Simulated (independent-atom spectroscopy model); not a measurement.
**Angle-resolved photoemission from 3 nm InP on SiC**

Calculated: angle-resolved photoelectron peak ratio of a uniform film on a substrate, with effective attenuation lengths from TPP-2M inelastic mean free paths (nominal band gaps) corrected for elastic scattering by the single-scattering albedo, Dirac-Hartree-Slater cross sections, magic-angle geometry in the dipole approximation. Angles are from the surface normal. Film InP (4.28 g/cm³) on SiC (3.21 g/cm³), photon energy 1486.7 eV, peaks In 3d5/2 (film) and C 1s (substrate).

Attenuation lengths: 2.09 nm for the film peak in the film, 2.35 nm for the substrate peak in the film and 2.32 nm in the substrate.

The ratio is R = R∞·[1 − exp(−d/(L_f cos θ))]/exp(−d/(L_s cos θ)), with L_f and L_s the first two lengths and R∞ = 4.358 the ratio of the bulk signals, which holds the third.

```csv
emission angle (°),film/substrate ratio
0,11.9
10,12.2
20,13.2
30,15.4
40,19.5
45,23.0
50,28.2
55,36.9
```
